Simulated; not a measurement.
**WC: structures and their energies**

24 relaxations of WC ended in 16 distinct structures; the lowest 14 are listed. Level of theory: r2SCAN (plane waves to 500 eV, PAW, scalar-relativistic).

| # | space group | Pearson | type | E − E(lowest) (eV/atom) | V (Å³/atom) | coordination | runs ending here |
|---|---|---|---|---|---|---|---|
| 1 | P-6m2 | hP2 | AFLOW prototype AB_hP2_187_d_a (B_h, as in WC) | 0.00 | 10.42 | – | 6 |
| 2 | P6₃/mmc | hP4 | NiAs type | 0.23 | 10.23 | C 6 (octahedral), W 6 (trigonal prismatic) | 1 |
| 3 | P6₃/mmc | hP4 | NiAs type | 0.24 | 10.49 | W 6 (octahedral), C 6 (trigonal prismatic) | 1 |
| 4 | P6₃/mmc | hP8 | AFLOW prototype AB_hP8_194_ad_f (B_i, as in TiAs) | 0.36 | 10.48 | – | 2 |
| 5 | P4/nmm | tP4 | – | 0.45 | 10.44 | – | 1 |
| 6 | Fm-3m | cF8 | rock salt type | 0.49 | 10.39 | C 6 (octahedral), W 6 (octahedral) | 2 |
| 7 | Pm | mP12 | – | 0.54 | 11.16 | – | 1 |
| 8 | Pnma | oP8 | – | 0.71 | 10.93 | – | 1 |
| 9 | P6₃/mmc | hP12 | – | 0.91 | 12.17 | – | 1 |
| 10 | Pm-3m | cP2 | CsCl type | 0.97 | 10.00 | W 8 (cubic), C 8 (cubic) | 1 |
| 11 | Cmcm | oS16 | – | 0.98 | 12.14 | – | 1 |
| 12 | P2₁3 | cP8 | AFLOW prototype AB_cP8_198_a_a (B20, as in FeSi) | 0.99 | 10.53 | – | 2 |
| 13 | P4/nmm | tP4 | – | 1.02 | 11.03 | – | 1 |
| 14 | Pmmm | oP6 | – | 1.12 | 10.97 | – | 1 |

Coordination numbers (neighbours up to the widest gap in distance over summed covalent radii, below 1.35; n+m marks a second, longer set; metal–metal contacts left out). All are gapless at this level. P-6m2, hP2, AFLOW prototype AB_hP2_187_d_a (B_h, as in WC) is the lowest among the structures calculated here.

Space group P-6m2 (No. 187); a = b = 2.912 Å, c = 2.836 Å, α = β = 90.00°, γ = 120.00°

```csv
atom,site,symmetry,x,y,z
W,1b,-6m2,0.0000,0.0000,0.5000
C,1c,-6m2,0.3333,0.6667,0.0000
```

Probably no minimum, since a slightly shaken restart fell lower: Pnma, oP8 (by 0.25 eV/atom, to P4/nmm); Pm-3m, cP2, CsCl type (by 0.97 eV/atom, to P-6m2); Pmmm, oP6 (by 0.58 eV/atom, to Pm). 2 runs with a doubtful electronic state, a coarser numerical grid, an end not at rest or a source that can't be used are left out. 1 generated cell of layers, chains or molecules, poorly bound without dispersion, is left out. Each run could gain symmetry but not lose that of its start, so entries can be saddle points. Entry 1 is the known structure of tungsten carbide. All runs started from generated cells (placed on structure types, drawn at random, substituted or restacked), and the other entries were not matched to known phases here. Static energies at zero pressure. Each cell has its own k-point mesh; energy differences are given only to the digits this allows. No spin polarisation in the result.
